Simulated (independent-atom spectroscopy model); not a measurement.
**X-ray fluorescence of KZrCuS₃**

Material: KZrCuS₃, density 3.71 g/cm³ (from a DFT-relaxed cell). Simulated primary fluorescence of a thick homogeneous sample (Sherman equation, xraylib cascade cross sections); no secondary enhancement or detector response. Only a fixed set of main lines is modelled (Kα, Kβ; from Sc Lℓ, Lη, Lα, Lβ1-4,6,15, Lγ1-3; from Gd Mα and Mβ, which are rough), and Siegbahn partners within 80 eV are merged at their weighted mean. Lines under 1 keV or 0.3 % are left out.

Conditions: 8.048 keV photons, incidence 60°, take-off 40° from the surface.

| energy (keV) | assignment | relative intensity | depth (μm) |
| --- | --- | --- | --- |
| 1.792 | Zr Lℓ | 0.84 | 1.3 |
| 1.876 | Zr Lη | 0.37 | 1.5 |
| 2.042 | Zr Lα1,2 | 29.5 | 1.8 |
| 2.124 | Zr Lβ1 | 15.0 | 2.0 |
| 2.196 | Zr Lβ3,4 | 4.0 | 2.1 |
| 2.219 | Zr Lβ2,15 | 0.44 | 2.2 |
| 2.307 | S Kα1,2 | 64.2 | 1.2 |
| 2.464 | S Kβ1,3 | 4.6 | 1.4 |
| 3.313 | K Kα1,2 | 100.0 | 1.7 |
| 3.590 | K Kβ1,3 | 14.0 | 2.1 |

The depth is the 1/e sampling depth of each line in this geometry.

No peak is listed for Cu: its lines are not excited, lie outside the range or fall under the cut.
